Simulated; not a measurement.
Input file for the unnamed code:

Unnamed-code input:
```yaml
crystal:
  lattice:
    - [7.9910351119, 0.0, 0.0]
    - [-3.995517556, 6.9204394095, 0.0]
    - [0.0, 0.0, 3.0596302322]
  atoms:
    - { symbol: Ge, position: [0.830751044, 0.2373563259, 0.75] }
    - { symbol: Ge, position: [0.169248956, 0.7626436741, 0.25] }
    - { symbol: Ge, position: [0.5933947181, 0.830751044, 0.25] }
    - { symbol: Ge, position: [0.4066052819, 0.169248956, 0.75] }
    - { symbol: Ge, position: [0.7626436741, 0.5933947181, 0.75] }
    - { symbol: Ge, position: [0.2373563259, 0.4066052819, 0.25] }
    - { symbol: N, position: [0.6666666667, 0.3333333333, 0.75] }
    - { symbol: N, position: [0.3333333333, 0.6666666667, 0.25] }
    - { symbol: N, position: [0.6695577815, 0.9744304823, 0.75] }
    - { symbol: N, position: [0.3304422185, 0.0255695177, 0.25] }
    - { symbol: N, position: [0.6951272992, 0.6695577815, 0.25] }
    - { symbol: N, position: [0.3048727008, 0.3304422185, 0.75] }
    - { symbol: N, position: [0.0255695177, 0.6951272992, 0.75] }
    - { symbol: N, position: [0.9744304823, 0.3048727008, 0.25] }
kpoints:
  mp_grid: { grid: [4, 4, 9] }
hamiltonian:
  xc: lda
  pseudopotentials: { kind: paw }
scf:
  occupations: { method: fixed }
elastic: { mode: relaxed_ion, stencil: two_point, amplitude: 0.005, f_tol: 0.0005 }
```

Output (shortened):

```
Pseudopotentials: kind: paw
Pseudopotential: Ge, paw, valence charge 14
Pseudopotential: N, paw, valence charge 5
Functional definition: SPW92
Crystal: 14 atoms, lattice volume = 169.202 Å³
Basis set: ecut = 420 eV, 3305 PW (Γ)
Bands: 76, of which v1, the nominal top of the filled ones, is band 62 counted from 1 (61 counted from 0)
Symmetry: 12 space group operations
Space group: P63/m (ITA 176), of the structure as read, at distance tolerance 5.5e-5 Å
k-points: 20 of 144
PAW frozen core: Ge, regenerated for the run's functional, and the local potential with it
PAW frozen core: N, regenerated for the run's functional, and the local potential with it
Initial wavefunctions: pseudopotential atomic-orbital guess
Eigensolver: davidson
Functional: x = slater, c = lda
all-band conjugate gradients solve this SCF's bands
SCF 1 converged in 12 iterations: F = -28287.684178 eV  dr2 = 3.75e-14
relax step   1: F+E_penalty+E_count = -28287.68417818 eV  Δ(F+E_penalty+E_count) = +0.000e0 eV  max|allowed force component| = 1.267e-3 eV/Å  Δτ_max = 0.0000 Å  (12 SCF iters, accepted)
Crystal: 14 atoms, lattice volume = 169.202 Å³
Initial density: handed on by an earlier stage of this run
Initial wavefunctions: pseudopotential atomic-orbital guess (no wavefunctions were taken with the density)
SCF 2 converged in 9 iterations: F = -28287.684178 eV  dr2 = 9.08e-14
relax step   2: F+E_penalty+E_count = -28287.68417834 eV  Δ(F+E_penalty+E_count) = -1.590e-7 eV  max|allowed force component| = 7.541e-4 eV/Å  Δτ_max = 0.0000 Å  (9 SCF iters, accepted)
density extrapolation: transplant  |δρ|_rms = 6.664e-2 e/Å³  SAD shift = 3.714e-4 e/Å³
Crystal: 14 atoms, lattice volume = 169.202 Å³
Initial wavefunctions: those handed on with the density
SCF 3 converged in 8 iterations: F = -28287.684178 eV  dr2 = 3.14e-14
relax step   3: F+E_penalty+E_count = -28287.68417843 eV  Δ(F+E_penalty+E_count) = -9.019e-8 eV  max|allowed force component| = 6.881e-5 eV/Å  Δτ_max = 0.0000 Å  (8 SCF iters, accepted)
Crystal: 14 atoms, lattice volume = 169.202 Å³
SCF 4 converged in 10 iterations: F = -28287.684178 eV  dr2 = 4.46e-16
Crystal: 14 atoms, lattice volume = 168.356 Å³
Basis set: ecut = 420 eV, 3293 PW (Γ)
Symmetry: 4 space group operations
[...]
relax step   1: F+E_penalty+E_count = -28287.68247623 eV  Δ(F+E_penalty+E_count) = +0.000e0 eV  max|allowed force component| = 9.482e-2 eV/Å  Δτ_max = 0.0000 Å  (12 SCF iters, accepted)
density extrapolation: transplant  |δρ|_rms = 6.664e-2 e/Å³  SAD shift = 3.377e-2 e/Å³
Crystal: 14 atoms, lattice volume = 169.201 Å³
SCF 33 converged in 11 iterations: F = -28287.683273 eV  dr2 = 2.73e-14
relax step   2: F+E_penalty+E_count = -28287.68327333 eV  Δ(F+E_penalty+E_count) = -7.971e-4 eV  max|allowed force component| = 3.389e-3 eV/Å  Δτ_max = 0.0065 Å  (11 SCF iters, accepted)
density extrapolation: transplant  |δρ|_rms = 6.664e-2 e/Å³  SAD shift = 1.525e-3 e/Å³
Crystal: 14 atoms, lattice volume = 169.201 Å³
SCF 34 converged in 10 iterations: F = -28287.683275 eV  dr2 = 1.64e-14
relax step   3: F+E_penalty+E_count = -28287.68327500 eV  Δ(F+E_penalty+E_count) = -1.668e-6 eV  max|allowed force component| = 1.580e-3 eV/Å  Δτ_max = 0.0002 Å  (10 SCF iters, accepted)
density extrapolation: transplant  |δρ|_rms = 6.664e-2 e/Å³  SAD shift = 5.888e-4 e/Å³
Crystal: 14 atoms, lattice volume = 169.201 Å³
SCF 35 converged in 9 iterations: F = -28287.683275 eV  dr2 = 2.18e-14
relax step   4: F+E_penalty+E_count = -28287.68327528 eV  Δ(F+E_penalty+E_count) = -2.784e-7 eV  max|allowed force component| = 1.574e-4 eV/Å  Δτ_max = 0.0001 Å  (9 SCF iters, accepted)
Crystal: 14 atoms, lattice volume = 169.201 Å³
SCF 36 converged in 2 iterations: F = -28287.683275 eV  dr2 = 9.07e-15
SCF converged after 10 iterations
Stability not checked: this state was not tested for a lower state beside it, because too few of the mixer's solves of this state at the end of the SCF gave a …
Free energy (F): -28287.684178 eV
Harris-Foulkes:  -28287.684178 eV  (|F-HF|=1.82e-11)
Internal energy: -28287.684178 eV  (E = F + TS)
E sigma→0 (E₀):  -28287.684178 eV
Fermi energy:    8.868555 eV
--- Per-component energies (eV) ---
  E_band       = -814.254751
  E_kinetic    = 1731.460590
  E_local      = -16687.876557  (includes V_loc(G=0)·N_el)
  E_nonlocal   = 2941.170403
  E_hartree    = 7157.404242
  E_xc         = -924.598248
  E_vxc        = -997.206056  (∫ρ·V_xc dr)
  E_paw        = -12626.067225  (= ΣΔE_a)
  E_vpaw       = -2116.613888  (= ΣTr[D̂ρ^β])
  E_aug_tail   = 0.002271  (compensation charges beyond the density's cutoff)
  E_ewald      = -9891.269964
  E_core_change = 12.090310  (= ΣΔE_core)
  E_smearing   =  0.000000  (= −TS)
  E_closure    = 0.000000  (closes the sum)
  Σ components = -28287.684178   (vs F -28287.684178, Δ=0.00e0)
--- Forces (eV/Å), atoms counted from 1 ---
  atom   1  Ge    -0.00001090    -0.00002094     0.00000000
  atom   2  Ge     0.00001090     0.00002094     0.00000000
  atom   3  Ge     0.00001268    -0.00001991     0.00000000
  atom   4  Ge    -0.00001268     0.00001991     0.00000000
  atom   5  Ge     0.00002359     0.00000103     0.00000000
  atom   6  Ge    -0.00002359    -0.00000103     0.00000000
  atom   7  N      0.00000000     0.00000000     0.00000000
  atom   8  N      0.00000000     0.00000000     0.00000000
  atom   9  N     -0.00000406     0.00006882     0.00000000
  atom  10  N      0.00000406    -0.00006882     0.00000000
  atom  11  N     -0.00006163     0.00003090     0.00000000
  atom  12  N      0.00006163    -0.00003090     0.00000000
  atom  13  N     -0.00005757    -0.00003792     0.00000000
  atom  14  N      0.00005757     0.00003792     0.00000000
  max |Σ_I F_I| component: 1.01e-18 eV/Å
--- Stress (GPa, compression-positive) ---
        0.002801       0.000000       0.000000
        0.000000       0.002801       0.000000
        0.000000       0.000000      -0.007121
  P = ⅓ Tr σ = -0.0005 GPa (-0.005 kbar)
  The stress holds the Pulay correction. Without it, at fixed plane waves, as pw.x and ABINIT print it: P = -0.5979 GPa
  The stress includes an estimate of the error left by incomplete SCF convergence (largest component 0.0000 GPa).
--- Band table (eV; the first three rows and the last of 20) ---
  k-point 0: bands = ["-15.7597", "-15.7297", "-15.7297", "-15.7288", "-15.6894", "-15.6894", "-15.6803", "-15.6481", "-15.6208", "-15.6067", "-15.6067", "-15.5951", "-15.5951", "-15.5905", "-15.5905", "-15.5768", "-15.5768", "-15.5658", "-15.5111", …
  k-point 1: bands = ["-15.7487", "-15.7222", "-15.7215", "-15.7215", "-15.6806", "-15.6804", "-15.6804", "-15.6422", "-15.6244", "-15.6160", "-15.6160", "-15.5928", "-15.5928", "-15.5813", "-15.5813", "-15.5780", "-15.5780", "-15.5676", "-15.5109", …
  k-point 2: bands = ["-15.7268", "-15.7133", "-15.7086", "-15.7086", "-15.6786", "-15.6755", "-15.6755", "-15.6366", "-15.6164", "-15.6117", "-15.6117", "-15.5830", "-15.5830", "-15.5776", "-15.5776", "-15.5692", "-15.5692", "-15.5686", "-15.5103", …
  k-point 19: bands = ["-15.7217", "-15.7215", "-15.7121", "-15.7090", "-15.7069", "-15.7047", "-15.6461", "-15.6436", "-15.5796", "-15.5790", "-15.5739", "-15.5727", "-15.5636", "-15.5617", "-15.5454", "-15.5435", "-15.5432", "-15.5418", "-15.5144", …
  band table: 76 of 76 bands, residual norms ≤ 1.0e-3 eV
--- Elastic constants: 3 strain directions × 2 members + reference (group order 12) ---
  dense FFT box of the reference and of every strained cell: 54×54×24
  strains applied: 11, 33, 23; error gains …
  reference relaxed by the batch: 3 steps …
  largest displacement 8.2e-5 Å; the constants are those of the deck's cell at these positions:
  atoms:
    - { symbol: Ge, position: [0.8307590155716883, 0.23736782752077115, 0.75] }
    - { symbol: Ge, position: [0.1692409844283116, 0.7626321724792288, 0.25] }
    - { symbol: Ge, position: [0.5933911880509172, 0.8307590155716884, 0.25] }
    - { symbol: Ge, position: [0.4066088119490827, 0.1692409844283116, 0.75] }
    - { symbol: Ge, position: [0.7626321724792287, 0.5933911880509172, 0.75] }
    - { symbol: Ge, position: [0.2373678275207712, 0.40660881194908277, 0.25] }
    - { symbol: N, position: [0.6666666666666667, 0.3333333333333333, 0.75] }
    - { symbol: N, position: [0.3333333333333333, 0.6666666666666667, 0.25] }
    - { symbol: N, position: [0.6695618732503901, 0.9744334042158537, 0.75] }
    - { symbol: N, position: [0.33043812674961, 0.025566595784146228, 0.25] }
    - { symbol: N, position: [0.6951284690345363, 0.6695618732503901, 0.25] }
    - { symbol: N, position: [0.3048715309654638, 0.33043812674961004, 0.75] }
    - { symbol: N, position: [0.025566595784146273, 0.6951284690345362, 0.75] }
    - { symbol: N, position: [0.9744334042158538, 0.3048715309654638, 0.25] }
  C = ∂σ_k/∂η_j (tension-positive GPa; Voigt order 11 22 33 23 13 12):
       311.855    165.813    101.274      0.000      0.000      0.017
       165.813    311.855    101.274      0.000      0.000     -0.017
       101.260    101.260    431.275      0.000      0.000      0.000
         0.000      0.000      0.000     67.539      0.003      0.000
         0.000      0.000      0.000     -0.003     67.539      0.000
        -0.017      0.017      0.000      0.000      0.000     73.021
  reference stress σ⁰ (GPa):     -0.003     -0.003      0.007      0.000      0.000      0.000
  moduli (Voigt/Reuss/Hill, GPa): K = 199.08/198.36/198.72   G = 87.40/78.81/83.10   E = 218.81   ν = 0.316
  mechanically stable: yes (min eigenvalue of sym C = 67.54 GPa)
  strain η (Voigt 11):  stress-route row diagonal C_11 = 311.86 GPa, energy-path curvature d²(F+E_count+ΔE)/dδ²/Ω₀ = 311.99 GPa
         δ    σ_11 (GPa)             F (eV)   n_scf  n_hpsi   n_pw
    -5.000e-3      -1.5661      -28287.6797988       2   26094   3322   relax 5 steps, max|allowed force component| 5.24e-5 eV/Å
     5.000e-3       1.5525      -28287.6800979       2   26132   3348   relax 5 steps, max|allowed force component| 3.36e-5 eV/Å
  strain η (Voigt 33):  stress-route row diagonal C_33 = 431.28 GPa, energy-path curvature d²(F+E_count+ΔE)/dδ²/Ω₀ = 430.58 GPa
         δ    σ_33 (GPa)             F (eV)   n_scf  n_hpsi   n_pw
    -5.000e-3      -2.1826      -28287.6785139       2   10417   3322   relax 5 steps, max|allowed force component| 3.95e-5 eV/Å
     5.000e-3       2.1301      -28287.6784395       2   10435   3353   relax 3 steps, max|allowed force component| 1.29e-4 eV/Å
  strain η (Voigt 23):  stress-route row diagonal C_44 = 67.54 GPa, energy-path curvature d²(F+E_count+ΔE)/dδ²/Ω₀ = 67.61 GPa
         δ    σ_23 (GPa)             F (eV)   n_scf  n_hpsi   n_pw
    -5.000e-3      -0.3377      -28287.6832753       2   38483   3342   relax 4 steps, max|allowed force component| 5.92e-5 eV/Å
     5.000e-3       0.3377      -28287.6832753       2   38594   3342   relax 4 steps, max|allowed force component| 1.57e-4 eV/Å
```

Cost: around 20 core-minutes (rough) on shared cores.

Space group P6_3/m. The LDA relaxation kept the symmetry of its start; of distortions, only those at the zone centre were tested. Spin–orbit coupling is left out wherever it is not named.

Potentials: the later of the program's two PAW sets.

The unnamed code is a plane-wave DFT program.
